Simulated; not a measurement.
# VCdH4: balancing the decomposition

Method: DFT PBE, scalar-relativistic, plane waves, PAW. Settings: cutoff 420 eV, Γ-centred meshes spaced at most about 0.3 Å⁻¹, and about 0.25 Å⁻¹ or finer for metals (2π included), Gaussian smearing. Spin is collinear in cells that carry moments; the others ran without spin or lost their moments.

The zero of energy is the elements' standard structures at the same level (H₂ as a molecule); no fitted shifts are applied.

All energies are static (0 K, no zero-point motion). With hydrogen, zero-point motion can shift formation energies by some tens of meV/atom. Another magnetic order may lie lower.

A trial structure of VCdH4 (reached from: ordered mixture on the cation sites of fluorite; relaxed: space group P4/mmm (No. 123), a = 3.229 Å, c = 4.802 Å) has a formation energy of 0.233 eV/atom. At its composition the lowest mixture among the elements and 6 reference phases computed alike (others may be missing) consists of these:

```json
{"phase": "Cd (solid)", "source": "element", "ΔE_f (eV/atom)": "-0.006"}
{"phase": "H2 (gas)", "source": "element", "ΔE_f (eV/atom)": "0.000"}
{"phase": "VH2 (Fm-3m)", "source": "Materials Project", "ΔE_f (eV/atom)": "-0.210"}
```

The lowest database cell of Cd (-0.006) lies slightly below the reference, hence the non-zero entry.

Problem. Write the balanced decomposition and find its energy per atom, per formula unit and per mole of formula units.

Solution. Balancing V, Cd and H gives VCdH4 → Cd + H2 + VH2. The left side holds 6 atoms, and the products take 1/6 (Cd), 2/6 (H2) and 3/6 (VH2) of them. The mixture therefore lies at 1/6 × (-0.006) + 2/6 × (0.000) + 3/6 × (-0.210) = -0.106 eV/atom. The reaction energy is -0.106 − (0.233) = -0.339 eV/atom. Times 6 atoms that is -2.034 eV per VCdH4, and times 96.485 it is -196 kJ per mole of VCdH4. Decomposition is downhill, so the trial structure is unstable against this mixture. Entropy of the gas would favour the products further at finite temperature.
